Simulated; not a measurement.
Question: Each is relaxed and computed with PBEsol in a plane-wave PAW code. Which is the only metal?
A) AlBN2, chalcopyrite
B) B4C, Cm (Pearson symbol mS30)
C) BAs, P6_222 (B on 3d, As on 3c)
D) ReB2, P6/mmm (Re on 1a, B on 2d)

Answer: D, ReB2, P6/mmm (Re on 1a, B on 2d). ReB2: metal; B4C: gap 2.82 eV (indirect); BAs: gap 0.31 eV (indirect); AlBN2: gap 2.69 eV (direct). Constructed cells (a structure type filled with these elements, in neither database checked): ReB2, P6/mmm (Re on 1a, B on 2d). Typed or built starts, not in the databases checked: BAs, P6_222 (B on 3d, As on 3c); AlBN2, chalcopyrite. Not the usual ambient phase: BAs, P6_222 (B on 3d, As on 3c). Standing as an ambient phase not checked: B4C, Cm (Pearson symbol mS30). Unstable at this level: ReB2, P6/mmm (Re on 1a, B on 2d). All cells were relaxed under the symmetry of their starts (and spin orders); stability against distortions was not tested throughout. Rows with no word on spin ran without spin polarisation. Scalar-relativistic: spin–orbit coupling is off unless named, which matters more the heavier the elements.

Potentials: the earlier of the program's two PAW sets. The files were generated under PBE; for other functionals the program regenerates the frozen cores, and for LDA and PBEsol the local potential too.
